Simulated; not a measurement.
Given:

Relaxed SrSnO$_{3}$ (cubic perovskite):

```yaml
crystal:
  lattice:
    - [4.06001, 0.00000, 0.00000]
    - [0.00000, 4.06001, 0.00000]
    - [0.00000, 0.00000, 4.06001]
  atoms:
    - { symbol: Sr, position: [0.50000, 0.50000, 0.50000] }
    - { symbol: Sn, position: [0.00000, 0.00000, 0.00000] }
    - { symbol: O, position: [0.50000, 0.00000, 0.00000] }
    - { symbol: O, position: [0.00000, 0.50000, 0.00000] }
    - { symbol: O, position: [0.00000, 0.00000, 0.50000] }
```

Scan: atom 3 (O, nearest neighbour Sn at 2.030 Å; its periodic images, 4.1 Å or more away, move with it) is displaced along Cartesian [110], direction (0.707, 0.707, 0.000) in Cartesian axes, by s. The other atoms stay.

These are r2SCAN (plane waves to 500 eV, PAW, scalar-relativistic) values and carry that method's errors. k mesh 7×7×7 (Γ-centred), Fermi-Dirac smearing 0.05 eV. The energy includes the smearing's −TS. SrSnO3 was relaxed with its symmetry unable to fall. This is one of several known forms of SrSnO3; the measured ambient cells at hand have space group No. 62. ΔE is measured from the undisplaced structure.

The scan covers s from -0.410 to 0.410 Å in 11 points.

Question: Is this a single well or a double well?

Answer: A single well with its minimum at or next to zero displacement.

Question: Is the energy the same for equal positive and negative displacements?

Answer: Even: the same for both signs. With its periodic images moving along, the atom's site symmetry in this cell is 4/mmm.

Question: What is the force constant k = d²E/ds² of this move at s = 0?

Answer: 14.4 eV/Å².

(For displaced atoms, the force is minus the slope of the energy, and its curvature is a force constant, which sets phonon frequencies.)
